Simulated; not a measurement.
A run. Input:

Input:
```yaml
crystal:
  lattice:
    - [0.0, 2.8263980434, 2.8263980434]
    - [2.8263980434, 0.0, 2.8263980434]
    - [2.8263980434, 2.8263980434, 0.0]
  atoms:
    - { symbol: Zn, position: [0.0, 0.0, 0.0] }
    - { symbol: Zn, position: [0.25, 0.25, 0.25] }
kpoints:
  mp_grid: { grid: [22, 22, 22] }
hamiltonian:
  xc: pbesol
  pseudopotentials: { paw: { folder: ./paw }, kind: paw }
scf:
  occupations: { method: fermi_dirac, width: 0.1 }
elastic: { mode: relaxed_ion, stencil: two_point, amplitude: 0.005, f_tol: 0.0005 }
```

Output (shortened):

```
Pseudopotential: Zn, paw, valence charge 12
Functional definition: PBEsol
Crystal: 2 atoms, lattice volume = 45.158 Å³
Basis set: ecut = 420 eV, 893 PW (Γ), exchange–correlation on 54×54×54 points (8 copies of the dense FFT grid, shifted against one another)
Bands: 16, of which v1, the nominal top of the filled ones, is band 12 counted from 1 (11 counted from 0)
Symmetry: 48 space group operations
Space group: Fd-3m (ITA 227), of the structure as read, at distance tolerance 3.6e-5 Å
k-points: 328 of 10648
SCF 1 converged in 11 iterations: F = -6560.611292 eV  dr2 = 1.89e-14
Crystal: 2 atoms, lattice volume = 44.932 Å³
Symmetry: 16 space group operations
k-points: 834 of 10648
SCF 2 converged in 9 iterations: F = -6560.611082 eV  dr2 = 5.12e-14
Crystal: 2 atoms, lattice volume = 45.383 Å³
SCF 3 converged in 8 iterations: F = -6560.611332 eV  dr2 = 5.05e-14
Crystal: 2 atoms, lattice volume = 45.157 Å³
Symmetry: 8 space group operations
k-points: 1530 of 10648
SCF 4 converged in 10 iterations: F = -6560.611186 eV  dr2 = 9.11e-14
relax step   1: F+E_penalty+E_count = -6560.61118624 eV  Δ(F+E_penalty+E_count) = +0.000e0 eV  max|allowed force component| = 3.415e-2 eV/Å  Δτ_max = 0.0000 Å  (10 SCF iters, accepted)
Crystal: 2 atoms, lattice volume = 45.157 Å³
SCF 5 converged in 8 iterations: F = -6560.611269 eV  dr2 = 6.66e-14
relax step   2: F+E_penalty+E_count = -6560.61126948 eV  Δ(F+E_penalty+E_count) = -8.324e-5 eV  max|allowed force component| = 2.370e-2 eV/Å  Δτ_max = 0.0014 Å  (8 SCF iters, accepted)
Crystal: 2 atoms, lattice volume = 45.157 Å³
SCF 6 converged in 9 iterations: F = -6560.611347 eV  dr2 = 2.65e-14
relax step   3: F+E_penalty+E_count = -6560.61134691 eV  Δ(F+E_penalty+E_count) = -7.742e-5 eV  max|allowed force component| = 4.470e-6 eV/Å  Δτ_max = 0.0033 Å  (9 SCF iters, accepted)
Crystal: 2 atoms, lattice volume = 45.157 Å³
SCF 7 converged in 2 iterations: F = -6560.611347 eV  dr2 = 6.83e-14
Crystal: 2 atoms, lattice volume = 45.157 Å³
SCF 8 converged in 10 iterations: F = -6560.611186 eV  dr2 = 8.99e-14
relax step   1: F+E_penalty+E_count = -6560.61118624 eV  Δ(F+E_penalty+E_count) = +0.000e0 eV  max|allowed force component| = 3.415e-2 eV/Å  Δτ_max = 0.0000 Å  (10 SCF iters, accepted)
Crystal: 2 atoms, lattice volume = 45.157 Å³
SCF 9 converged in 9 iterations: F = -6560.611347 eV  dr2 = 1.89e-14
relax step   2: F+E_penalty+E_count = -6560.61134691 eV  Δ(F+E_penalty+E_count) = -1.607e-4 eV  max|allowed force component| = 1.972e-6 eV/Å  Δτ_max = 0.0047 Å  (9 SCF iters, accepted)
Crystal: 2 atoms, lattice volume = 45.157 Å³
SCF 10 converged in 2 iterations: F = -6560.611347 eV  dr2 = 3.27e-14
SCF converged after 11 iterations
Free energy (F): -6560.611292 eV
Harris-Foulkes:  -6560.611292 eV  (|F-HF|=1.82e-12)
Internal energy: -6560.583060 eV  (E = F + TS)
E sigma→0 (E₀):  -6560.597176 eV
Entropy (-TS):   -0.028232 eV (-14.116 meV/atom)
Fermi energy:    5.744793 eV
--- Per-component energies (eV) ---
  E_band       = -19.996920
  E_kinetic    = 293.776140
  E_local      = -4274.855008  (includes V_loc(G=0)·N_el)
  E_nonlocal   = 1635.211103
  E_hartree    = 1628.534241
  E_xc         = -154.075314
  E_vxc        = -100.700716  (∫ρ·V_xc dr)
  E_paw        = -3714.792419  (= ΣΔE_a)
  E_vpaw       = -830.496403  (= ΣTr[D̂ρ^β])
  E_aug_tail   = -0.000512  (compensation charges beyond the density's cutoff)
  E_ewald      = -1975.976004
  E_core_change = 1.594712  (= ΣΔE_core)
  E_smearing   = -0.028232  (= −TS)
  E_closure    = 0.000000  (closes the sum)
  Σ components = -6560.611292   (vs F -6560.611292, Δ=0.00e0)
--- Forces (eV/Å), atoms counted from 1 ---
  atom   1  Zn     0.00000000     0.00000000     0.00000000
  atom   2  Zn     0.00000000     0.00000000     0.00000000
  max |Σ_I F_I| component: 5.55e-17 eV/Å
--- Stress (GPa, compression-positive) ---
        0.087803       0.000000       0.000000
        0.000000       0.087803       0.000000
        0.000000       0.000000       0.087803
  P = ⅓ Tr σ = 0.0878 GPa (0.878 kbar)
--- Band table (eV; the first three rows and the last of 328) ---
  k-point 0: bands = ["-2.2054", "-1.8792", "-1.8792", "-1.8792", "-1.8307", "-1.8307", "-1.1906", "-1.1906", "-1.1906", "-0.9472", "-0.9472", "11.3644", "11.3644", "11.3644", "12.8076", "12.8076"]
  k-point 1: bands = ["-2.1804", "-1.8889", "-1.8889", "-1.8786", "-1.8183", "-1.8183", "-1.1920", "-1.1920", "-1.1890", "-0.9465", "-0.9465", "10.8402", "11.2515", "11.2515", "12.9276", "12.9378"]
  k-point 2: bands = ["-2.1078", "-1.9052", "-1.9052", "-1.8763", "-1.7945", "-1.7945", "-1.1955", "-1.1955", "-1.1821", "-0.9446", "-0.9446", "9.8783", "10.9960", "10.9960", "12.8649", "13.2363"]
  k-point 327: bands = ["-2.0084", "-2.0084", "-1.7155", "-1.7155", "-1.4737", "-1.4737", "-1.3520", "-1.3520", "-0.8517", "-0.8517", "2.8819", "2.8819", "5.6261", "5.6261", "13.9747", "13.9747"]
--- Elastic constants: 2 strain directions × 2 members + reference (group order 48) ---
  dense FFT box of the reference and of every strained cell: 27×27×27
  strains applied: 11, 23; error gains: componentwise 1.00 (the most a stress slope's error grows in a printed constant), spectral 1.73 (1 for all six strains …
  C = ∂σ_k/∂η_j (tension-positive GPa; Voigt order 11 22 33 23 13 12):
        24.162     41.497     41.497      0.000      0.000      0.000
        41.497     24.162     41.497      0.000      0.000      0.000
        41.497     41.497     24.162      0.000      0.000      0.000
         0.000      0.000      0.000    -15.807      0.000      0.000
         0.000      0.000      0.000      0.000    -15.807      0.000
         0.000      0.000      0.000      0.000      0.000    -15.807
  reference stress σ⁰ (GPa):     -0.088     -0.088     -0.088      0.000      0.000      0.000
  moduli (Voigt/Reuss/Hill, GPa): K = 35.72/35.72/35.72   G = -12.95/-11.89/-12.42   E = -42.15   ν = 0.697
  mechanically stable: NO (min eigenvalue of sym C = -17.34 GPa)
  strain η (Voigt 11):  stress-route row diagonal C_11 = 24.16 GPa, energy-path curvature d²(F+E_count+ΔE)/dδ²/Ω₀ = 24.17 GPa
         δ    σ_11 (GPa)             F (eV)   n_scf  n_hpsi   n_pw
    -5.000e-3      -0.2092       -6560.6110820       9  313221    903   relax 0 steps, max|allowed force component| 2.22e-16 eV/Å
     5.000e-3       0.0324       -6560.6113322       8  262730    907   relax 0 steps, max|allowed force component| 2.22e-16 eV/Å
  strain η (Voigt 23):  stress-route row diagonal C_44 = -15.81 GPa, energy-path curvature d²(F+E_count+ΔE)/dδ²/Ω₀ = -15.74 GPa
         δ    σ_23 (GPa)             F (eV)   n_scf  n_hpsi   n_pw
    -5.000e-3       0.0790       -6560.6113469       2  288719    905   relax 3 steps, max|allowed force component| 4.47e-6 eV/Å
     5.000e-3      -0.0790       -6560.6113469       2  288953    905   relax 2 steps, max|allowed force component| 1.97e-6 eV/Å
```

Cost: very roughly 14 core-minutes on shared cores.

The start of the workflow was typed in or built on a structure type; neither database checked (COD, Materials Project) lists it. It is not the phase usual at ambient conditions (space group No. 194). The cell was relaxed with PBEsol under the symmetry of its start. At this level the phase is mechanically unstable. As this level gives no gap, shear constants depend on the k-mesh and smearing (Fermi–Dirac, 0.1 eV here).

Potentials: the earlier of the program's two PAW sets. The files were generated under PBE; for other functionals the program regenerates the frozen cores, and for LDA and PBEsol the local potential too.

The program is a plane-wave DFT code.
